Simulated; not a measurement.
## K2MoO4, a known structure type with other elements, at an estimated volume

```xyz
14
Lattice="0.0000 5.9805 0.0000 6.1311 -2.9902 0.0000 3.2454 0.0000 -6.7616" Properties=species:S:1:pos:R:3 pbc="T T T"
Mo    4.6423    0.0000   -5.2268
Mo    4.7342    2.9902   -1.5349
K     2.6602    2.9902   -5.1591
K     6.7163    0.0000   -1.6025
O     6.1420    0.0000   -4.2125
O     3.2345    2.9902   -2.5491
O     3.1363    0.0000   -4.3883
O     6.2402    2.9902   -2.3733
K     6.6397    2.9902   -4.9428
K     2.7369    0.0000   -1.8189
O     4.7342    1.4293   -6.2613
O     4.6423   -1.5609   -0.5004
O     4.6423    1.5609   -0.5004
O     4.7342    4.5511   -6.2613
```

Level: PBE, no spin polarisation; 420 eV; 5×5×4 Γ-centred mesh; tetrahedron occupations; fixed geometry.

**Question.** Describe some of the short contacts.

**Answer.** Mo–O at 1.72 Å: least valence density 1.70 e/Å³ and ELF 0.37 there. K–O at 2.60 Å: least valence density 0.15 e/Å³ and ELF 0.05 there, a closed-shell (ionic or weak) contact. These are pseudo-fields; inside the PAW spheres they differ from the all-electron ones.

**Question.** Is the cell too large or too small?

**Answer.** The pressure is 4.1 GPa (compression positive), so with the atoms held at these fractions the cell would first expand; the forces are large, so a full relaxation may end otherwise. The principal stresses 1.9, 3.3, 7.2 GPa differ, so its shape would change too.

**Question.** What is the band gap?

**Answer.** The gap on the k mesh is 4.28 eV; the mesh may miss the band edges, so the true gap of this level can be smaller.

**Question.** Which atom feels the largest force, and which way?

**Answer.** The largest is on Mo1 (and as large on other atoms): 3.25 eV/Å, components (2.94, 0.00, -1.39). It makes 176° with the line to a nearest neighbour, O7 at 1.72 Å, pointing away from it.

**Question.** Is it stable against the elements?

**Answer.** -2.11 eV an atom against the elements' usual phases (free molecules for gases, crystals otherwise, with no correction for O₂ or N₂), so it is bound against them; other compounds may still compete. Relaxing would lower it.

Origin: a known structure type with other elements, at an estimated volume, so it need not be a known compound. 

Run time: the run behind this (14 atoms in its input) took 26 s of wall time on one thread (processor not recorded). The program was a development build.
